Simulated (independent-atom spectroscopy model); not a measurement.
**X-ray reflectivity of Be / SiC**

Model calculation of the specular X-ray reflectivity by Parratt recursion with Névot-Croce roughness and Henke factors; no beam divergence or background; θ is the grazing angle of incidence, not 2θ. Photon energy 8047.8 eV; layers from the top.

| layer | density (g/cm³) | thickness (nm) | roughness of its top (nm) |
| --- | --- | --- | --- |
| Be | 1.8 | 36.8 | 0.82 |
| SiC | 3.21 | substrate | 0.74 |

```
θ (°)  log₁₀ R
 0.08     0.00
 0.11     0.00
 0.14     0.00
 0.17     0.00
  0.2    -0.02
 0.23    -0.02
 0.26    -0.23
 0.29    -0.89
 0.32    -1.30
 0.35    -2.68
 0.38    -1.89
 0.41    -1.85
 0.44    -2.57
 0.47    -3.11
  0.5    -2.38
 0.53    -2.53
 0.56    -3.60
 0.59    -3.27
 0.62    -2.83
 0.65    -3.09
 0.68    -4.56
 0.71    -3.54
 0.74    -3.23
 0.77    -3.57
  0.8    -5.43
 0.83    -3.83
 0.86    -3.61
 0.89    -4.01
 0.92    -5.76
 0.95    -4.13
 0.98    -3.96
 1.01    -4.42
 1.04    -5.83
 1.07    -4.43
  1.1    -4.31
 1.13    -4.81
 1.16    -5.94
 1.19    -4.74
 1.22    -4.65
 1.25    -5.18
 1.28    -6.11
 1.31    -5.04
 1.34    -4.98
 1.37    -5.54
  1.4    -6.31
 1.43    -5.36
 1.46    -5.31
 1.49    -5.90
 1.52    -6.54
 1.55    -5.67
 1.58    -5.65
 1.61    -6.25
 1.64    -6.79
 1.67    -6.00
  1.7    -5.99
 1.73    -6.60
 1.76    -7.06
 1.79    -6.33
 1.82    -6.34
 1.85    -6.95
```

The reflectivity stays below one half from 0.29° on. Away from its ends the grid shows 13 minima deeper than 0.02 in log₁₀ R, and log₁₀ R is -7.0 at 1.85°. Above the critical angle this step would barely resolve the fastest fringes.
